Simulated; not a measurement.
SbPt:
```yaml
crystal:
  lattice:
    - [3.37352, 0.00000, 0.00000]
    - [0.00000, 3.37352, 0.00000]
    - [0.00000, 0.00000, 3.37352]
  atoms:
    - { symbol: Pt, position: [0.00000, 0.00000, 0.00000] }
    - { symbol: Sb, position: [0.50000, 0.50000, 0.50000] }
```

Relaxed with PBEsol. Special points in fractions of this cell's reciprocal vectors: Γ (0.000, 0.000, 0.000); X (0.000, 0.500, 0.000); M (0.500, 0.500, 0.000); R (0.500, 0.500, 0.500).

Question: List the band energies nearest the Fermi level at these points for plane-wave PAW PBEsol with spin–orbit coupling.

Answer: In eV from the Fermi level; about four levels below and three above (degenerate sets whole), none deeper than 8.9 eV; points with the same levels are listed once.

| k | below | above |
|---|---|---|
| Γ | -1.90 -1.90 -0.42 -0.42 | 0.79 0.79 0.79 0.79 |
| X | -2.27 -2.27 -1.37 -1.37 | 4.44 4.44 5.35 5.35 |
| M | -0.64 -0.64 -0.01 -0.01 | 3.47 3.47 8.50 8.50 |
| R | -1.59 -1.59 -1.59 -1.59 | 0.61 0.61 1.88 1.88 1.88 1.88 |

Space group Pm-3m (CsCl type). A made-up cell: these elements were put on the sites of a structure type; neither database checked (COD, Materials Project) lists it. COD files the formula under space group No. 194. Whether it is the stable phase at ambient conditions was not checked. The PBEsol relaxation kept the symmetry of its start. PBEsol elastic constants without spin–orbit coupling make the phase mechanically unstable, but only slightly (lowest eigenvalue of the elastic tensor -3.2 GPa); in a metal, so small a value can change sign with k-mesh and smearing. The run is not spin-polarised.

Potentials: the earlier of the program's two PAW sets. The files were generated under PBE; for other functionals the program regenerates the frozen cores, and for LDA and PBEsol the local potential too.
